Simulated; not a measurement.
ScSi:
Space group Cmcm (No. 63); a = 3.952 Å, b = 9.821 Å, c = 3.636 Å, α = β = γ = 90.00°

```
atom  site  symmetry       x       y       z
----  ----  --------  ------  ------  ------
Sc      4c       m2m  0.0000  0.1391  0.7500
Si      4c       m2m  0.0000  0.5816  0.2500
```
(The calculation used a cell of 4 atoms; values per cell refer to that cell.)

Relaxed with PBEsol.

Question: Decompose the optical modes at the zone centre into irreducible representations, and say which are infrared and Raman allowed.

Answer: Point group mmm: Γ_opt = 2Ag + 2B1g + B1u + B2u + 2B3g + B3u. Infrared: B1u, B2u, B3u. Raman: Ag, B1g, B3g.

Question: Assign frequencies (DFPT, PBEsol in a plane-wave PAW code).

Answer: B1g 189, B3g 215, Ag 225, B2u 289, B1u 310, B1g 329, B3u 350, Ag 388, B3g 399 cm⁻¹.

Subscripts of B labels follow the axes of the standard setting.

The workflow started from a Materials Project entry (that database holds measured and hypothetical structures alike); the Crystallography Open Database copy checked does not list it. Its standing as an ambient phase is unchecked. The cell was relaxed with PBEsol under the symmetry of its start; its stability against distortions is not shown here. The run is not spin-polarised. As this level gives no gap, phonon frequencies hold no LO–TO term and depend on the k-mesh and smearing (Fermi–Dirac, 0.1 eV here).

Potentials: the earlier of the program's two PAW sets. The files were generated under PBE; for other functionals the program regenerates the frozen cores, and for LDA and PBEsol the local potential too.
